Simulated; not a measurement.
Reading a calculation: AcAs (CsCl-type structure)

Level of theory: DFT, r²SCAN, scalar-relativistic, no spin polarisation; plane waves to 600 eV with PAW datasets, 10×10×10 k-mesh, Gaussian smearing of 0.05 eV; PAW files: the program's generated set soft_2.

The cell came from substitution into a structure type; whether the compound takes it is for experiment to say.

The relaxed structure (symmetry read at 0.01 Å). Symmetry: Pm-3m, No. 221, cubic system. Conventional cell: a = 3.873 Å, b = 3.873 Å, c = 3.873 Å, α = 90.00°, β = 90.00°, γ = 90.00°. Ac (site symmetry m-3m) is surrounded by 8 As at 3.35 Å. As (site symmetry m-3m) has 8 Ac at 3.35 Å as nearest neighbours. (Neighbours are counted to 15 % beyond the shortest distance.)

Results at this level of theory:

```
Volume                                       : 29.04 Å³/atom
Band gap                                     : zero (metallic)
Density of states at the Fermi level         : 0.16 states/(eV·atom)
Bader charges                                : Ac 1.73; As -1.73 e
f electrons (orthogonalised atomic orbitals) : Ac 0.53
Bulk modulus (Birch–Murnaghan)               : 65 GPa
Pressure derivative B0′                      : 3.8
```

Formal charges Ac³⁺, As³⁻ balance and leave closed shells on every ion, yet the run finds no gap: the anions' valence bands overlap the cations' empty bands by 0.2 eV on the mesh. Semilocal functionals make gaps too small, by up to about 1 eV in such compounds, so the real crystal may have a narrow gap or be a semimetal.

Bader charges against formal ones: Ac +1.73 (+3), As −1.73 (−3). The cations give up 58 % of the formal charge; Bader charges stay under formal ones because the anions' density reaches into the cations' basins, the more so the higher the formal charge and the softer the anion.

Q: How stiff is it, in energy terms?

A: B0·V0 = 64.5 GPa × 29.05 Å³ = 11.69 eV/atom sets the scale: near the minimum ΔE ≈ ½ B0 V0 x², with x = V/V0 − 1, and a pressure of 0.6 GPa squeezes the volume by about 1 %. At the ends of the curve: x = −4.0 % predicts 9.4 meV/atom and the run gives 10.1; x = +7.0 % predicts 28.5 meV/atom and the run gives 25.6. Compression costs more and expansion less than the parabola says, since the crystal stiffens as it shrinks; B0′ measures that.

Spin–orbit coupling, which matters for such heavy elements, is left out.

Time and hardware: 6 of the runs behind this (r2SCAN single point; inputs of 2 atoms) took 12 to 43 s of wall time each (median 14 s), on 2 threads (processor not recorded). The program was a development build.
